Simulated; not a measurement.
Question: Each is relaxed and computed with PBEsol (plane waves, PAW). Which is the only metal?
(A) MgInGaO4, R3m (Pearson symbol hR7)
(B) GaSb, P6_422 (Ga on 3c, Sb on 3d)
(C) CuI, P6_422 (Cu on 3c, I on 3d)
(D) AlP, P6_422 (Al on 3c, P on 3d)

Answer: B, GaSb, P6_422 (Ga on 3c, Sb on 3d). GaSb: metal; MgInGaO4: gap 2.07 eV (indirect); AlP: gap 0.84 eV (indirect); CuI: gap 0.65 eV (indirect). Constructed cells (a structure type filled with these elements, in neither database checked): MgInGaO4, R3m (Pearson symbol hR7). Typed or built starts, not in the databases checked: GaSb, P6_422 (Ga on 3c, Sb on 3d); AlP, P6_422 (Al on 3c, P on 3d); CuI, P6_422 (Cu on 3c, I on 3d). Not the usual ambient phase: GaSb, P6_422 (Ga on 3c, Sb on 3d); AlP, P6_422 (Al on 3c, P on 3d); CuI, P6_422 (Cu on 3c, I on 3d). Began spin-polarised and lost the moments: CuI, P6_422 (Cu on 3c, I on 3d). All cells were relaxed under the symmetry of their starts (and spin orders); stability against distortions was not tested throughout. Spin–orbit coupling is left out wherever it is not named.

Potentials: the earlier of the program's two PAW sets. The files were generated under PBE; for other functionals the program regenerates the frozen cores, and for LDA and PBEsol the local potential too.
